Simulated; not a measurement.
Consider the following.

In₂O₃:
```
In2O3
1.0
    2.75636     1.59138     4.84469
   -2.75636     1.59138     4.84469
    0.00000    -3.18277     4.84469
In O
4 6
Direct
  0.14255   0.14255   0.14255
  0.85745   0.85745   0.85745
  0.35745   0.35745   0.35745
  0.64255   0.64255   0.64255
  0.54580   0.25000   0.95420
  0.45420   0.75000   0.04580
  0.95420   0.54580   0.25000
  0.04580   0.45420   0.75000
  0.25000   0.95420   0.54580
  0.75000   0.04580   0.45420
```

This is the PBEsol-relaxed structure.

**Question.** All from plane-wave PAW PBEsol, unless another level is named. Predict the electronic dielectric constant ε∞ (DFPT).

**Answer.** 5.24 (xx = yy), 4.98 (zz).

**Question.** Give the Born charges (a third of the trace).

**Answer.** In +3.35, O -2.24 e.

Space group R-3c (corundum). The workflow started from a Materials Project entry (that database holds measured and hypothetical structures alike); the Crystallography Open Database files this formula in space group No. 167, but the cells were not matched. It is not the phase usual at ambient conditions (space group No. 206). Symmetry was held in the PBEsol relaxation; whether a distortion lowers the energy is not shown. Scalar-relativistic: spin–orbit coupling is off unless named, which matters more the heavier the elements.

Potentials: the earlier of the program's two PAW sets. The files were generated under PBE; for other functionals the program regenerates the frozen cores, and for LDA and PBEsol the local potential too.
